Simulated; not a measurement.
**Question.** Each is relaxed and computed with r²SCAN in a plane-wave PAW code. Which is the only one with a gap?
A) YZnSi, P-6m2 (Y on 1a, Zn on 1d, Si on 1f)
B) Cr2SiC, Cmcm (Cr on 8f, Si on 4c, C on 4a)
C) SiC, wurtzite
D) Nb2C, Pnma (Nb on 4c, Nb on 4c, C on 4c)

**Answer.** C, SiC, wurtzite. SiC: gap 2.65 eV (indirect); Cr2SiC: metal; YZnSi: metal; Nb2C: metal. Spin orders computed, not proven ground states: Cr2SiC, Cmcm (Cr on 8f, Si on 4c, C on 4a) antiferromagnetic. Standing as an ambient phase not checked: Cr2SiC, Cmcm (Cr on 8f, Si on 4c, C on 4a); YZnSi, P-6m2 (Y on 1a, Zn on 1d, Si on 1f); Nb2C, Pnma (Nb on 4c, Nb on 4c, C on 4c). Perhaps ordered models of mixed-site phases: YZnSi, P-6m2 (Y on 1a, Zn on 1d, Si on 1f). All cells were relaxed under the symmetry of their starts (and spin orders); stability against distortions was not tested throughout. Rows with no word on spin ran without spin polarisation. Scalar-relativistic: spin–orbit coupling is off unless named, which matters more the heavier the elements.

Potentials: the later of the program's two PAW sets.
